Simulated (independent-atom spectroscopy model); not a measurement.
X-ray reflectivity of In₂O₃ / SrTiO₃ / HfN / GaP / Al₂O₃

Calculated: specular X-ray reflectivity by Parratt recursion with Névot-Croce roughness and Henke factors; no beam divergence or background; θ is the grazing angle of incidence, not 2θ. Photon energy 8047.8 eV; layers from the top.

```tsv
layer	density (g/cm³)	thickness (nm)	roughness of its top (nm)
In₂O₃	6.26	12.8	0.61
SrTiO₃	4.96	31.3	0.9
HfN	11.79	7.55	0.93
GaP	3.53	8.12	0.11
Al₂O₃	3.95	substrate	0.77
```

(θ (°), log₁₀ R): (0.070, -0.02), (0.090, -0.02), (0.110, -0.02), (0.130, -0.03), (0.150, -0.04), (0.170, -0.04), (0.190, -0.05), (0.210, -0.06), (0.230, -0.07), (0.250, -0.08), (0.270, -0.10), (0.290, -0.12), (0.310, -0.19), (0.330, -0.29), (0.350, -0.42), (0.370, -0.73), (0.390, -0.43), (0.410, -1.15), (0.430, -0.95), (0.450, -0.68), (0.470, -1.29), (0.490, -1.34), (0.510, -0.97), (0.530, -1.34), (0.550, -2.36), (0.570, -1.39), (0.590, -1.36), (0.610, -2.00), (0.630, -2.76), (0.650, -1.84), (0.670, -1.92), (0.690, -2.67), (0.710, -2.61), (0.730, -2.35), (0.750, -2.93), (0.770, -2.99), (0.790, -2.34), (0.810, -2.47), (0.830, -3.89), (0.850, -2.61), (0.870, -2.21), (0.890, -2.38), (0.910, -3.37), (0.930, -2.80), (0.950, -2.34), (0.970, -2.44), (0.990, -3.13), (1.010, -3.32), (1.030, -2.69), (1.050, -2.70)

The reflectivity stays below one half from 0.35° on. Away from its ends the grid shows 10 minima deeper than 0.02 in log₁₀ R, and log₁₀ R is -2.7 at 1.05°. Above the critical angle this step would barely resolve the fastest fringes.
